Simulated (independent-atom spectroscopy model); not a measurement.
Calculated: specular X-ray reflectivity by Parratt recursion with Névot-Croce roughness and Henke factors; no beam divergence or background; θ is the grazing angle of incidence, not 2θ. Photon energy 8047.8 eV (λ = 1.5406 Å).

Question: A film of MgF₂ lies on GaAs (density 5.32 g/cm³, roughness 0.52 nm). What thickness, density and surface roughness give this curve?

(θ (°), log₁₀ R): (0.070, 0.00), (0.090, 0.00), (0.110, 0.00), (0.130, -0.01), (0.150, -0.01), (0.170, -0.01), (0.190, -0.01), (0.210, -0.01), (0.230, -0.03), (0.250, -0.40), (0.270, -0.11), (0.290, -0.25), (0.310, -0.34), (0.330, -1.65), (0.350, -0.96), (0.370, -1.30), (0.390, -4.26), (0.410, -1.58), (0.430, -1.55), (0.450, -2.32), (0.470, -2.54), (0.490, -1.88), (0.510, -2.02), (0.530, -3.01), (0.550, -2.64), (0.570, -2.19), (0.590, -2.37), (0.610, -3.35), (0.630, -2.88), (0.650, -2.46), (0.670, -2.62), (0.690, -3.50), (0.710, -3.17), (0.730, -2.70), (0.750, -2.81), (0.770, -3.55), (0.790, -3.48), (0.810, -2.94), (0.830, -2.98), (0.850, -3.56), (0.870, -3.83), (0.890, -3.18), (0.910, -3.13), (0.930, -3.57), (0.950, -4.15), (0.970, -3.43), (0.990, -3.28), (1.010, -3.59), (1.030, -4.34), (1.050, -3.69)

Answer: The curve was made with thickness 50.7 nm, density 2.84 g/cm³ and roughness 0.11 nm. In a fit the fringe spacing fixes the thickness, the fringe contrast the density (the film is lighter than the substrate, whose critical angle can dominate), and the decay at high angle the roughness. Three successive clear minima on this grid, from 0.87° to 1.03°, give λ/(2Δsin θ) ≈ 55 nm without a refraction correction.
